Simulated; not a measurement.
Co (hcp, Mg type)

```xyz
2
Lattice="2.4573 0.0000 0.0000 -1.2286 2.1281 0.0000 0.0000 0.0000 3.9686" Properties=species:S:1:pos:R:3 pbc="T T T"
Co     1.2286     0.7094     0.9922
Co     0.0000     1.4187     2.9765
```

Grid over V/V₀ and (c/a)/(c/a)₀, subscript 0 meaning the relaxed cell; the conventional c axis lies along z; no internal relaxation.

The numbers are results of PBEsol (plane waves to 420 eV, PAW, scalar-relativistic), not measurements. k mesh 22×22×12 (Γ-centred), Fermi-Dirac smearing 0.05 eV. Compression counts positive. With partly filled bands, the response to shear is sensitive to the k mesh, so small differences along c/a are uncertain. Co was relaxed with its symmetry unable to fall. Relaxed Co ends ferromagnetic. The relaxation of Co began in P-3m1 and ended in this group. The magnetic order is the one the run started from; other orders were not tried.

| P (GPa) | V/V₀ = 0.960 | V/V₀ = 0.980 | V/V₀ = 1.000 | V/V₀ = 1.020 | V/V₀ = 1.040 |
|---|---|---|---|---|---|
| (c/a)/(c/a)₀ = 0.880 | 14.3 | 8.8 | ___ | -1.1 | -5.3 |
| (c/a)/(c/a)₀ = 0.940 | ___ | 6.1 | 0.9 | ___ | -8.0 |
| (c/a)/(c/a)₀ = 1.000 | 10.9 | 5.2 | 0.0 | -4.7 | -8.8 |
| (c/a)/(c/a)₀ = 1.060 | ___ | 6.2 | 1.0 | ___ | ___ |
| (c/a)/(c/a)₀ = 1.120 | ___ | 9.2 | ___ | -0.9 | -5.1 |

Problem. What belongs in the gaps?

Solution. 
- (c/a)/(c/a)₀ = 0.880, V/V₀ = 1.000: 3.6
- (c/a)/(c/a)₀ = 0.940, V/V₀ = 0.960: 12.0
- (c/a)/(c/a)₀ = 0.940, V/V₀ = 1.020: -3.8
- (c/a)/(c/a)₀ = 1.060, V/V₀ = 0.960: 12.0
- (c/a)/(c/a)₀ = 1.060, V/V₀ = 1.020: -3.6
- (c/a)/(c/a)₀ = 1.060, V/V₀ = 1.040: -7.7
- (c/a)/(c/a)₀ = 1.120, V/V₀ = 0.960: 15.3
- (c/a)/(c/a)₀ = 1.120, V/V₀ = 1.000: 3.8

(A scan under strain: stresses follow from slopes of the energy per volume, elastic moduli from its curvatures.)
